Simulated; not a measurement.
## MgCd3Te2: relaxation step by step

Recipe of this trial structure of MgCd3Te2: species swapped into a database cell of NaSn2Pd3 (P6mm, No. 183), with Mg on the Na sites, Te on the Sn sites and Cd on the Pd sites. Its size is a rough estimate.

```xyz
6
Lattice="6.3069 0.0000 0.0000 -3.1535 5.4619 0.0000 0.0000 0.0000 4.6582" Properties=species:S:1:pos:R:3 pbc="T T T"
Mg    0.0000    0.0000    0.8973
Cd   -1.5767    2.7310    4.6350
Cd    3.1535    0.0000    4.6350
Cd    1.5767    2.7310    4.6350
Te    3.1535    1.8206    2.3111
Te    0.0000    3.6413    2.3111
```

All numbers below come from DFT PBE, scalar-relativistic, plane waves, PAW. Cutoff 420 eV, Gaussian smearing, Γ-centred meshes. Cell and atoms relax first on a coarse mesh and then on a finer one. In between, the cell is made exact in the group found at 0.06 Å. In metals the finer mesh still leaves noise of several meV/atom or more. The steps can't lower the symmetry of their start. No spin polarisation.

Steps on the 3×3×4 mesh (6 atoms, 9 steps). The free energy counts from the last step; the plane-wave basis is renewed at times, which shifts energy and pressure.

| step | ΔF (meV/atom) | V (Å³/atom) | P (GPa) | largest force component (eV/Å) |
| --- | --- | --- | --- | --- |
| 1 | 92.1 | 26.74 | 6.16 | 0.230 |
| 2 | 31.9 | 29.69 | 0.62 | 0.177 |
| 3 | 21.5 | 30.45 | 0.13 | 0.155 |
| 4 | 14.1 | 30.98 | -0.01 | 0.096 |
| 5 | 10.4 | 31.29 | -0.02 | 0.058 |
| 6 | 6.2 | 31.75 | -0.12 | 0.071 |
| 7 | 4.5 | 32.46 | 0.00 | 0.073 |
| 8 | 2.1 | 32.13 | -0.03 | 0.030 |
| 9 | 0.0 | 32.13 | 0.11 | 0.030 |


```cif
data_structure
_symmetry_space_group_name_H-M 'P6/mmm'
_symmetry_Int_Tables_number 191
_cell_length_a 7.3880
_cell_length_b 7.3880
_cell_length_c 4.2919
_cell_angle_alpha 90.000
_cell_angle_beta 90.000
_cell_angle_gamma 120.000
_cell_volume 202.88
loop_
_atom_site_label
_atom_site_type_symbol
_atom_site_symmetry_multiplicity
_atom_site_Wyckoff_symbol
_atom_site_fract_x
_atom_site_fract_y
_atom_site_fract_z
_atom_site_occupancy
Mg1 Mg 1 a 0.00000 0.00000 0.00000 1
Cd1 Cd 3 f 0.00000 0.50000 0.00000 1
Te1 Te 2 d 0.66667 0.33333 0.50000 1
```

The symmetry goes from P6mm (No. 183) to P6/mmm (No. 191). The volume per atom grows by 26.4 %, from 26.7 to 33.8 Å³. The shortest distance goes from 2.95 Å (Cd–Te) to 3.03 Å (Cd–Te). The energy falls by about 0.13 eV/atom (the start's value is from the coarse mesh). The end is written in a standard setting, so origin, axes and order of atoms can differ from the start's. Mg is surrounded by 6 Cd at 3.69 Å and 2 Mg at 4.29 Å; Cd has 4 Te at 3.03 Å, 2 Mg at 3.69 Å, 4 Cd at 3.69 Å and 2 Cd at 4.29 Å; Te is surrounded by 6 Cd at 3.03 Å.

For MgCd3Te2, the volume per atom is 33.81 Å³, the density is 5.05 g/cm³ and the energy over the elements is +0.07 eV/atom. The gap on the 6×6×10 mesh of the 6-atom cell is 0 eV (a metal).

Formation energies are uncorrected and refer to the elements' standard structures at the same level.

The last run used Gaussian smearing of 0.10 eV. The end has P6mm (No. 183) at a tolerance of 0.01 Å; the cell shown is made exact in the group found at 0.05 Å. Spin–orbit coupling, which can matter for Te, is left out. The reference form of Te is held partly by dispersion forces, which this level lacks. Symmetry constrained the relaxation, so the result can be a saddle point. In all, the 4 runs took 18 min on 1 thread of Intel(R) Xeon(R) Processor @ 2.50GHz (Skylake/Cascade Lake) (shared host). Another cell of MgCd3Te2 relaxed alike, in R-3m, lies 137 meV/atom lower, so this cell isn't the stable form at this level.
